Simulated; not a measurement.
An input:

Input:
```yaml
crystal:
  lattice:
    - [1.9356648252, -7.1144889108, 0.0]
    - [1.9356648252, 7.1144889108, 0.0]
    - [0.0, 0.0, 3.6918553612]
  atoms:
    - { symbol: Y, position: [0.3624928714, 0.6375071286, 0.5] }
    - { symbol: Y, position: [0.6375071286, 0.3624928714, 0.5] }
    - { symbol: In, position: [0.0, 0.0, 0.0] }
    - { symbol: Ni, position: [0.7996093683, 0.2003906317, 0.0] }
    - { symbol: Ni, position: [0.2003906317, 0.7996093683, 0.0] }
kpoints:
  mp_grid: { grid: [11, 11, 11] }
  band_path:
    path:
      - [[0.0, 0.0, 0.0], [-0.5, 0.5, 0.0], [-0.2685060151, 0.7314939849, 0.0]]  # Γ-Y-C_0
      - [[0.2685060151, 0.2685060151, 0.0], [0.0, 0.0, 0.0], [0.0, 0.0, 0.5], [0.2685060151, 0.2685060151, 0.5]]  # Σ_0-Γ-Z-A_0
      - [[-0.2685060151, 0.7314939849, 0.5], [-0.5, 0.5, 0.5], [-0.5, 0.5, 0.0]]  # E_0-T-Y
      - [[0.0, 0.0, 0.0], [0.0, 0.5, 0.0], [0.0, 0.5, 0.5], [0.0, 0.0, 0.5], [-0.5, 0.5, 0.5]]  # Γ-S-R-Z-T
    npoints: 10
hamiltonian:
  xc: r2scan
  pseudopotentials: { kind: paw }
scf:
  n_extra_bands: 10
  convergence: { dr2_threshold: 0.0000000001 }
  occupations: { method: gaussian, width: 0.1 }
checkpoint: { write: metal.run }
output:
  forces: true
  stress: true
  eigenvalues: true
  cutoff_correction: 700 eV
  dos:
    e_range: [-15.0, 12.0]
    de: 0.05
    nscf_kmesh: { grid: [17, 17, 17] }
    projected: { site_lists: { cell: [In, Ni, Y] } }
```

Problem. How many symmetry operations and irreducible k-points will the run report?

Solution. 8 operations, 216 of 1331 k-points.

Problem. With a cutoff of 500 eV, how many plane waves at Γ?

Solution. 2555.

It took about 9 core-minutes (a rough figure) on shared server cores.

Space group Cmmm. The first step of the workflow began from a Materials Project structure, measured or hypothetical; the Crystallography Open Database copy checked does not list it. Its standing as an ambient phase is unchecked. The r²SCAN relaxation kept the symmetry of its start; its stability against distortions is not shown here. The run is not spin-polarised.

Potentials: the later of the program's two PAW sets.

The program is a plane-wave DFT code.
